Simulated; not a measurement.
Na₂PdSe₂:
Space group Cmc2₁ (No. 36); a = 3.7112 Å, b = 10.7041 Å, c = 11.3214 Å, α = 90.00°, β = 90.00°, γ = 90.00°

```json
[
 {"atom": "Na", "site": "4a", "symmetry": "m..", "x": "0.0000", "y": "0.4365", "z": "0.1273"},
 {"atom": "Na", "site": "4a", "symmetry": "m..", "x": "0.0000", "y": "0.1757", "z": "0.9068"},
 {"atom": "Pd", "site": "4a", "symmetry": "m..", "x": "0.0000", "y": "0.1352", "z": "0.2484"},
 {"atom": "Se", "site": "4a", "symmetry": "m..", "x": "0.0000", "y": "0.7223", "z": "0.1274"},
 {"atom": "Se", "site": "4a", "symmetry": "m..", "x": "0.0000", "y": "0.5468", "z": "0.3681"}
]
```
(The calculation used a cell of 10 atoms; values per cell refer to that cell.)

Relaxed at zero pressure with r²SCAN (plane waves, PAW).

Problem. The volume is lowered by 3 % and shape and atoms relax at that volume. What pressure results, and how do the axes share the change?

Solution. 1.1 GPa; a -0.5 %, b -1.2 %, c -1.3 %; the energy rises by 2 meV/atom.

Problem. The gap sampled on the k-mesh is 0.91 eV before. And after?

Solution. 0.92 eV.

Problem. Give the new structure.

Solution. 
Space group Cmc2₁ (No. 36); a = 3.6927 Å, b = 10.5739 Å, c = 11.1727 Å, α = 90.00°, β = 90.00°, γ = 90.00°

```csv
atom,site,symmetry,x,y,z
Na,4a,m..,0.0000,0.4377,0.1278
Na,4a,m..,0.0000,0.1752,0.9067
Pd,4a,m..,0.0000,0.1363,0.2483
Se,4a,m..,0.0000,0.7244,0.1257
Se,4a,m..,0.0000,0.5465,0.3694
```

The phase is kept; no other phase was compared at this pressure.

Space group Cmc2_1. The first step of the workflow began from a Materials Project structure, measured or hypothetical; the Crystallography Open Database copy checked does not list it. Whether it is the stable phase at ambient conditions was not checked. Symmetry was held in the r²SCAN relaxation; its stability against distortions is not shown here. No spin polarisation was allowed. Spin–orbit coupling is left out wherever it is not named.

Potentials: the later of the program's two PAW sets.
